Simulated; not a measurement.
GeO2 (rutile), relaxed with PBEsol (plane waves, PAW): a = b = 4.4283 Å, c = 2.8844 Å, α = β = γ = 90.00°.

```
Quantity                              Result
------------------------------------  ------
gap (eV)                                1.56
ΔH_f (eV/atom)                         -1.70
B₀ by P(V) fit (GPa)                     217
K_Hill (GPa)                             229
G_Hill (GPa)                             132
ε∞                                      4.47
ε0                                      14.1
highest Γ mode, no LO–TO term (cm⁻¹)     817
electron conductivity mass (mₑ)         0.23
Θ_D (K)                                  726
```

Task: The same phase is relaxed and computed with r²SCAN in the same code. What are the cell and these values now?

Result: a = 4.4125 Å, b = 4.4125 Å, c = 2.8707 Å, α = 90.00°, β = 90.00°, γ = 90.00°.

* **gap (eV)**: 2.49
* **ΔH_f (eV/atom)**: -1.78
* **B₀ by P(V) fit (GPa)**: 239
* **K_Hill (GPa)**: 252
* **G_Hill (GPa)**: 148
* **ε∞**: 4.02
* **ε0**: 13.0
* **highest Γ mode, no LO–TO term (cm⁻¹)**: 855
* **electron conductivity mass (mₑ)**: 0.26
* **Θ_D (K)**: 766

All cells were relaxed under the symmetry of their starts (and spin orders); stability against distortions was not tested throughout. Scalar-relativistic: spin–orbit coupling is off unless named, which matters more the heavier the elements.

Potentials: the earlier of the program's two PAW sets. The files were generated under PBE; for other functionals the program regenerates the frozen cores, and for LDA and PBEsol the local potential too.

The program is a plane-wave DFT code.

Formation energies count from the lowest solids of the elements computed at the same level, not from gases.
